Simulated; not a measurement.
The relaxed structure here is a generated cell of Hf: the first start was made by placing the elements on the sites of a structure type, and the end was not matched to a known phase here, so it may be hypothetical. Known forms of Hf include space group No. 194.

The end point of a relaxation of Hf. Space group Fddd (No. 70), AFLOW prototype A_oF8_70_a. Method: PBE (plane waves to 420 eV, PAW, scalar-relativistic).

Space group Fddd, origin choice 1 (No. 70); a = 3.133 Å, b = 5.509 Å, c = 10.396 Å, α = β = γ = 90.00°

```tsv
atom	site	symmetry	x	y	z
Hf	8a	222	0.0000	0.0000	0.0000
```
(The calculation used a cell of 2 atoms; values per cell refer to that cell.)

| Item | Result |
|---|---|
| Volume per atom | 22.43 Å³ |
| Band gap | no gap (metallic) |
| Density of states at the Fermi level | about 1.8 states/eV/atom (0.05 eV Fermi–Dirac broadening, 18×18×18 k-mesh) |
| Shortest distances | Hf–Hf 3.04 Å |
| k-mesh | 18×18×18 |

Band energies at high-symmetry points (eV from the Fermi level; labels of this space group; no spin-orbit coupling), from −5 eV up to 2.8 eV:

```csv
point,energies
Γ,-3.52 0.61 0.79 1.27 1.95 1.97 2.61 2.69
Y,-2.52 -2.52 -0.79 -0.79 -0.30 -0.30
T,-3.34 -3.34 -0.83 -0.83 1.39 1.39
Z,-0.10 -0.10 1.53 1.53 2.66 2.66
Σ0,-1.97 -1.71 -0.96 -0.91 -0.26 1.07 1.65
U0,-1.97 -1.71 -0.96 -0.91 -0.26 1.07 1.65
C0,-1.75 -1.75 -1.18 -1.18 0.57 0.57
A0,-1.75 -1.75 -1.18 -1.18 0.57 0.57
```

No spin polarisation in the result.

The run could not lose the symmetry of its start: the end is stationary, and may be a saddle point rather than a minimum.

All atoms sit on sites fixed by symmetry, so only the cell could relax.
